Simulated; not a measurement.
Input:

Input:
```yaml
crystal:
  lattice:
    - [1.5953181287, 0.9210573511, 7.6944366532]
    - [-1.5953181287, 0.9210573511, 7.6944366532]
    - [0.0, -1.8421147021, 7.6944366532]
  atoms:
    - { symbol: Mg, position: [0.0, 0.0, 0.0] }
    - { symbol: Mg, position: [0.222043498, 0.222043498, 0.222043498] }
    - { symbol: Mg, position: [0.777956502, 0.777956502, 0.777956502] }
kpoints:
  mp_grid: { grid: [15, 15, 15] }
hamiltonian:
  xc: r2scan
  pseudopotentials: { kind: paw }
scf:
  occupations: { method: gaussian, width: 0.1 }
relax:
  f_tol: 0.01
  max_steps: 60
  cell: { stress_tol: 0.008 }
output: { eigenvalues: true }
```

Output (shortened):

```
basis.fft_grid_basis auto: the FFT boxes are laid along the combinations [[1, 0, -1], [0, 1, -1], [0, 0, 1]] of the cell's own vectors, 3.191, 3.191 and 7.912 …
Pseudopotential: Mg, paw, valence charge 10
Functional definition: r2SCAN
Crystal: 3 atoms, lattice volume = 67.836 Å³
Basis set: ecut = 500 eV, 1733 PW (Γ), FFT grids on a1−a3, a2−a3, a3, exchange–correlation on 96×96×240 points (64 copies of the dense FFT grid, shifted against one another)
Bands: 19, of which v1, the nominal top of the filled ones, is band 15 counted from 1 (14 counted from 0)
Symmetry: 12 space group operations
Space group: R-3m (ITA 166), of the structure as read, at distance tolerance 4.1e-5 Å
k-points: 344 of 3375
SCF iter   1: F=—  HF=-5779.197221 eV  |F-HF|=—  |Δ(HF+E_count)|=         —  Δρ=7.37e-3  dr2=1.33e-2  dr2_τ=9.75e-4  ethr=1.77e-3  ⟨swp⟩=5.0  Hψ=29315  notcnv=0
preconditioner: auto → Kerker (q_TF=auto, 2.381 Å⁻¹)
SCF iter   2: F=—  HF=-5779.209558 eV  |F-HF|=—  |Δ(HF+E_count)|=   1.23e-2  Δρ=3.17e-3  dr2=3.77e-3  dr2_τ=8.20e-5  ethr=4.43e-5  ⟨swp⟩=2.0  Hψ=15814  notcnv=0  defer=10
SCF iter   3: F=—  HF=-5779.210213 eV  |F-HF|=—  |Δ(HF+E_count)|=   6.55e-4  Δρ=9.18e-4  dr2=7.45e-4  dr2_τ=1.09e-5  ethr=1.26e-5  ⟨swp⟩=2.0  Hψ=10628  notcnv=0  defer=10
SCF iter   4: F=—  HF=-5779.210337 eV  |F-HF|=—  |Δ(HF+E_count)|=   1.24e-4  Δρ=1.73e-4  dr2=3.36e-5  dr2_τ=4.50e-7  ethr=2.48e-6  ⟨swp⟩=1.3  Hψ=6676  notcnv=0  defer=10
SCF iter   5: F=—  HF=-5779.210331 eV  |F-HF|=—  |Δ(HF+E_count)|=   6.55e-6  Δρ=3.44e-5  dr2=6.91e-7  dr2_τ=1.98e-8  ethr=1.12e-7  ⟨swp⟩=2.9  Hψ=9976  notcnv=0  defer=10
SCF iter   6: F=-5779.210331 eV  HF=-5779.210331 eV  |F-HF|=1.16e-8  |Δ(HF+E_count)|=   4.70e-7  Δρ=6.07e-6  dr2=3.27e-8  dr2_τ=3.71e-10  ethr=3.33e-10  ⟨swp⟩=5.6  Hψ=26470  notcnv=0
SCF 1 converged in 6 iterations: F = -5779.210331 eV  dr2 = 3.27e-8
relax step   1: F+E_penalty+E_count = -5779.21033105 eV  Δ(F+E_penalty+E_count) = +0.000e0 eV  max|allowed force component| = 3.609e-3 eV/Å  Δτ_max = 0.0000 Å  P = +0.009 GPa  Ω = 67.836 Å³  (6 SCF iters, dr2 threshold 1.00e-7 eV, accepted)
Crystal: 3 atoms, lattice volume = 67.848 Å³
Basis set: ecut = 500 eV, 1727 PW (Γ), FFT grids on a1−a3, a2−a3, a3, exchange–correlation on 96×96×240 points (64 copies of the dense FFT grid, shifted against one another)
iter 1 solved again at ethr=1.91e-8 eV; its pass at ethr=3.10e-3 eV (dr2=5.73e-6 eV) is discarded
SCF iter   1: F=—  HF=-5779.210374 eV  |F-HF|=—  |Δ(HF+E_count)|=         —  Δρ=4.64e-5  dr2=5.74e-6  dr2_τ=1.41e-5  ethr=1.91e-8  ⟨swp⟩=2.9  Hψ=34889  notcnv=0
preconditioner: auto → Kerker (q_TF=auto, 2.381 Å⁻¹)
SCF iter   2: F=—  HF=-5779.210410 eV  |F-HF|=—  |Δ(HF+E_count)|=   3.61e-5  Δρ=2.52e-5  dr2=2.30e-6  dr2_τ=3.57e-9  ethr=1.91e-8  ⟨swp⟩=2.0  Hψ=11732  notcnv=0
SCF iter   3: F=—  HF=-5779.210410 eV  |F-HF|=—  |Δ(HF+E_count)|=   3.75e-7  Δρ=9.13e-6  dr2=2.30e-7  dr2_τ=2.38e-9  ethr=7.67e-9  ⟨swp⟩=1.5  Hψ=6735  notcnv=0
SCF iter   4: F=-5779.210410 eV  HF=-5779.210410 eV  |F-HF|=9.86e-10  |Δ(HF+E_count)|=   9.22e-9  Δρ=4.61e-6  dr2=1.52e-8  dr2_τ=1.80e-10  ethr=1.69e-10  ⟨swp⟩=4.3  Hψ=19809  notcnv=0
SCF 2 converged in 4 iterations: F = -5779.210410 eV  dr2 = 1.52e-8
relax step   2: F+E_penalty+E_count = -5779.21040963 eV  Δ(F+E_penalty+E_count) = -7.857e-5 eV  max|allowed force component| = 7.819e-4 eV/Å  Δτ_max = 0.0009 Å  P = +0.002 GPa  Ω = 67.848 Å³  energy of the carried Pulay correction = -2.653e-6 eV  (4 SCF …
Crystal: 3 atoms, lattice volume = 67.851 Å³
iter 1 solved again at ethr=2.65e-9 eV; its pass at ethr=3.10e-3 eV (dr2=7.95e-7 eV) is discarded
SCF iter   1: F=—  HF=-5779.210409 eV  |F-HF|=—  |Δ(HF+E_count)|=         —  Δρ=1.75e-5  dr2=7.98e-7  dr2_τ=1.78e-6  ethr=2.65e-9  ⟨swp⟩=3.0  Hψ=34988  notcnv=0
preconditioner: auto → Kerker (q_TF=auto, 2.381 Å⁻¹)
SCF iter   2: F=—  HF=-5779.210413 eV  |F-HF|=—  |Δ(HF+E_count)|=   4.01e-6  Δρ=1.06e-5  dr2=3.36e-7  dr2_τ=5.82e-10  ethr=2.65e-9  ⟨swp⟩=2.0  Hψ=11728  notcnv=0
SCF iter   3: F=—  HF=-5779.210413 eV  |F-HF|=—  |Δ(HF+E_count)|=   5.62e-8  Δρ=3.40e-6  dr2=2.42e-8  dr2_τ=3.58e-10  ethr=1.12e-9  ⟨swp⟩=1.5  Hψ=6751  notcnv=0
SCF iter   4: F=—  HF=-5779.210413 eV  |F-HF|=—  |Δ(HF+E_count)|=  7.09e-11  Δρ=1.89e-6  dr2=2.21e-9  dr2_τ=2.58e-11  ethr=8.06e-11  ⟨swp⟩=1.6  Hψ=6814  notcnv=0
SCF iter   5: F=-5779.210413 eV  HF=-5779.210413 eV  |F-HF|=1.18e-11  |Δ(HF+E_count)|=  1.44e-10  Δρ=4.24e-7  dr2=1.46e-10  dr2_τ=1.67e-12  ethr=7.26e-12  ⟨swp⟩=4.0  Hψ=19365  notcnv=0
SCF 3 converged in 5 iterations: F = -5779.210413 eV  dr2 = 1.46e-10
relax step   3: F+E_penalty+E_count = -5779.21041257 eV  Δ(F+E_penalty+E_count) = -2.948e-6 eV  max|allowed force component| = 8.807e-4 eV/Å  Δτ_max = 0.0004 Å  P = +0.000 GPa  Ω = 67.851 Å³  energy of the carried Pulay correction = -3.283e-6 eV  (5 SCF …
Crystal: 3 atoms, lattice volume = 67.851 Å³
iter 1 solved again at ethr=7.80e-10 eV; its pass at ethr=3.10e-3 eV (dr2=2.34e-7 eV) is discarded
SCF iter   1: F=—  HF=-5779.210416 eV  |F-HF|=—  |Δ(HF+E_count)|=         —  Δρ=2.08e-6  dr2=3.73e-10  dr2_τ=1.76e-9  ethr=7.80e-10  ⟨swp⟩=3.5  Hψ=51501  notcnv=0
preconditioner: auto → Kerker (q_TF=auto, 2.381 Å⁻¹)
SCF iter   2: F=—  HF=-5779.210416 eV  |F-HF|=—  |Δ(HF+E_count)|=   2.16e-8  Δρ=1.09e-6  dr2=1.09e-10  dr2_τ=3.44e-11  ethr=1.24e-12  ⟨swp⟩=2.0  Hψ=11737  notcnv=0
SCF iter   3: F=—  HF=-5779.210416 eV  |F-HF|=—  |Δ(HF+E_count)|=  1.94e-10  Δρ=1.09e-7  dr2=7.57e-12  dr2_τ=5.84e-13  ethr=3.63e-13 (applied; sched 1.00e-12)  ⟨swp⟩=2.0  Hψ=11698  notcnv=0
SCF iter   4: F=—  HF=-5779.210416 eV  |F-HF|=—  |Δ(HF+E_count)|=  1.82e-12  Δρ=4.54e-8  dr2=1.72e-12  dr2_τ=5.48e-14  ethr=2.52e-14 (applied; sched 1.00e-12)  ⟨swp⟩=2.1  Hψ=11731  notcnv=0
SCF iter   5: F=-5779.210416 eV  HF=-5779.210416 eV  |F-HF|=1.82e-12  |Δ(HF+E_count)|=  9.09e-13  Δρ=8.92e-9  dr2=9.68e-14  dr2_τ=2.14e-15  ethr=1.00e-12  ⟨swp⟩=4.3  Hψ=23075  notcnv=0
SCF 4 converged in 5 iterations: F = -5779.210416 eV  dr2 = 9.68e-14
relax step   4: F+E_penalty+E_count = -5779.21041583 eV  Δ(F+E_penalty+E_count) = -3.257e-6 eV  max|allowed force component| = 8.808e-4 eV/Å  Δτ_max = 0.0000 Å  P = +0.000 GPa  Ω = 67.851 Å³  stress off target by 1.78e-3 GPa  SCF on the basis re-selected at …
basis re-selected at this cell: Δ(F+E_penalty+E_count) = -3.257e-6 eV, ΔP =  0.000 GPa vs the last step
the relaxation is at rest under the 12 symmetry operations that the run kept from its start: a minimum is not shown …
SCF converged after 5 iterations
Stability not checked: this state was not tested for a lower state beside it, because too few of the mixer's solves of this state at the end of the SCF gave a …
Free energy (F): -5779.210416 eV
Harris-Foulkes:  -5779.210416 eV  (|F-HF|=1.82e-12)
Internal energy: -5779.205104 eV  (E = F + TS)
E sigma→0 (E₀):  -5779.207760 eV
Entropy (-TS):   -0.005312 eV (-1.771 meV/atom)
Fermi energy:    5.768703 eV
--- Per-component energies (eV) ---
  E_band       = -1111.147936
  E_kinetic    = 223.130517
  E_local      = -4847.675206  (includes V_loc(G=0)·N_el)
  E_nonlocal   = 287.641464
  E_hartree    = 1731.655940
  E_xc         = -79.258627
  E_vxc        = -115.068089  (∫ρ·V_xc dr)
  E_paw        = -888.759529  (= ΣΔE_a)
  E_vpaw       = -129.994896  (= ΣTr[D̂ρ^β])
  E_aug_tail   = -0.000004  (compensation charges beyond the density's cutoff)
  E_vtau       = 7.506403  (kinetic-family band-sum trace: ∫τ·v_τ [+ j·A + Jᵃ·Aᵃ] dr)
  E_ewald      = -2205.861032
  E_core_change = -0.078624  (= ΣΔE_core)
  E_smearing   = -0.005312  (= −TS)
  E_closure    = 0.000000  (closes the sum)
  Σ components = -5779.210416   (vs F -5779.210416, Δ=0.00e0)
  [band-id]    e_kinetic+e_local+e_nonlocal+2·e_hartree+e_vxc+e_vpaw+e_augmentation_tail+e_vtau = -1111.147933   (vs E_band -1111.147936, Δ=3.96e-6)
--- Forces (eV/Å), atoms counted from 1 ---
  atom   1  Mg     0.00000000     0.00000000     0.00000000
  atom   2  Mg     0.00000000     0.00000000    -0.00088083
  atom   3  Mg     0.00000000     0.00000000     0.00088083
  max |Σ_I F_I| component: 0.0 eV/Å
--- Stress (GPa, compression-positive) ---
        0.000918       0.000000       0.000000
        0.000000       0.000918       0.000000
        0.000000       0.000000      -0.001781
  P = ⅓ Tr σ = 0.0000 GPa (0.000 kbar)
--- Band table (eV; the first three rows and the last of 344) ---
  k-point 0: bands = ["-73.1860", "-73.1839", "-73.1824", "-38.2939", "-38.2917", "-38.2699", "-38.2699", "-38.2687", "-38.2687", "-38.2647", "-38.2647", "-38.2646", "-1.6682", "1.0000", "1.0092", "8.7225", "8.7263", "17.6913", "17.6913"]
  k-point 1: bands = ["-73.1859", "-73.1838", "-73.1823", "-38.2939", "-38.2913", "-38.2709", "-38.2702", "-38.2696", "-38.2690", "-38.2659", "-38.2649", "-38.2648", "-1.5728", "0.9802", "1.2137", "8.5857", "9.0251", "15.8517", "16.6168"]
  k-point 2: bands = ["-73.1856", "-73.1836", "-73.1821", "-38.2938", "-38.2906", "-38.2737", "-38.2720", "-38.2712", "-38.2699", "-38.2692", "-38.2655", "-38.2655", "-1.2870", "1.1409", "1.6060", "8.6051", "9.4800", "13.6639", "14.5906"]
  k-point 343: bands = ["-73.1855", "-73.1845", "-73.1820", "-38.3017", "-38.2753", "-38.2739", "-38.2718", "-38.2711", "-38.2675", "-38.2673", "-38.2663", "-38.2658", "-0.9289", "-0.8673", "3.9782", "4.7641", "14.0669", "14.3077", "15.8055"]
--- Relaxed structure (3 steps of the walk, 3 accepted, 1 SCFs on fresh bases) ---
  F+E_penalty+E_count = -5779.21041583 eV   max|allowed force component| = 8.808e-4 eV/Å   (the final SCF, on the basis selected at the relaxed cell)
  cell:  # Å, volume = 67.8511 Å³
    - [1.5938707176733309, 0.9202216879188598, 7.710100683782169]
    - [-1.5938707176733309, 0.9202216879188598, 7.710100683782169]
    - [0.0, -1.8404433757876175, 7.7101006837881485]
  atoms:
    - { symbol: Mg, position: [0.0, 0.0, 0.0] }
    - { symbol: Mg, position: [0.22202101212786424, 0.22202101212786424, 0.2220210121278643] }
    - { symbol: Mg, position: [0.7779789878721356, 0.7779789878721356, 0.7779789878721358] }
```

Cost: about 2.3 core-minutes (a rough figure) on shared cores.

The first step of the workflow began from a Materials Project structure, measured or hypothetical; the Crystallography Open Database copy checked does not list it. It is not the phase usual at ambient conditions (space group No. 194). The cell was relaxed with r²SCAN under the symmetry of its start; its stability against distortions is not shown here.

Potentials: the later of the program's two PAW sets.

The program is a plane-wave DFT code.
